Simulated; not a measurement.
VP4Si2:
```
CELL_PARAMETERS angstrom
      3.47080     0.00000     0.00000
     -1.73540     3.00580     0.00000
      0.00000     0.00000    45.00000
ATOMIC_POSITIONS crystal
  P  0.33333 0.66667 0.39820
  Si 0.66667 0.33333 0.42043
  P  0.66667 0.33333 0.46997
  V  0.00000 0.00000 0.50000
  P  0.66667 0.33333 0.53003
  Si 0.66667 0.33333 0.57957
  P  0.33333 0.66667 0.60180
```
The run is spin-polarised; directions of the spins, atom by atom: 0 0 0 ↑ 0 0 0.
The layer is periodic in x and y and isolated along z.

Relaxed with r²SCAN+D4.

**Question.** All from plane-wave PAW r²SCAN+D4, unless another level is named. Give the ionisation potential (Kohn–Sham).

**Answer.** 5.56 eV.

**Question.** Next, the hole effective mass, in the valley at K?

**Answer.** 0.29 mₑ.

**Question.** What about the electron affinity (Kohn–Sham)?

**Answer.** 5.34 eV.

Space group P-6m2 (MA2Z4 (prismatic core, outer Z over the empty site)-type). The layer was typed in or built on a layer type; whether it exists free-standing was not checked. The cell was relaxed with r²SCAN+D4 under the symmetry of its start; its stability against distortions is not shown here. The final state is ferromagnetic, chosen from 2 collinear starts compared on coarse meshes (ties went to the first, and starts can fall back to one state), not a proven ground state. Other orbital occupations within this spin state were not tried.

Potentials: the later of the program's two PAW sets.

Edges and masses are those of Kohn–Sham bands, whose gap is no quasiparticle gap.
